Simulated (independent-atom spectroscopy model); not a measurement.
Line intensities are computed for a thin foil, without absorption or detector efficiency. Only a fixed set of main lines is modelled (Kα, Kβ; from Sc Lℓ, Lη, Lα, Lβ1-4,6,15, Lγ1-3; from Gd Mα and Mβ, which are rough), and Siegbahn partners within 80 eV are merged at their weighted mean. Lines under 0.5 % are left out. Conditions: 300 keV beam, spectrum up to 10 keV.

Question: Every element of the compound shows at least one peak. Which elements are present, and in what ratio?

```csv
energy (keV),relative intensity
0.525,100.0
2.010,59.3
2.136,2.6
3.795,2.4
4.142,0.78
4.285,62.6
4.620,28.0
4.690,11.1
4.781,0.53
4.935,9.5
5.281,4.4
5.549,2.5
```

In this model the signal per atom, relative to the largest, is 0.532 for the peak at 0.525, 0.947 for the peak at 2.010, 1.00 for the peak at 4.285.

Answer: CsPO₃. Assignments: 0.525 O Kα1,2, 2.010 P Kα1,2, 2.136 P Kβ1,3, 3.795 Cs Lℓ, 4.142 Cs Lη, 4.285 Cs Lα1,2, 4.620 Cs Lβ1, 4.690 Cs Lβ3,4, 4.781 Cs Lβ6, 4.935 Cs Lβ2,15, 5.281 Cs Lγ1, 5.549 Cs Lγ2,3. Intensity over signal per atom gives O 100.0/0.532 ≈ 190, P 59.3/0.947 ≈ 63, Cs 62.6/1.00 ≈ 63, in the ratio 3 : 1 : 1.
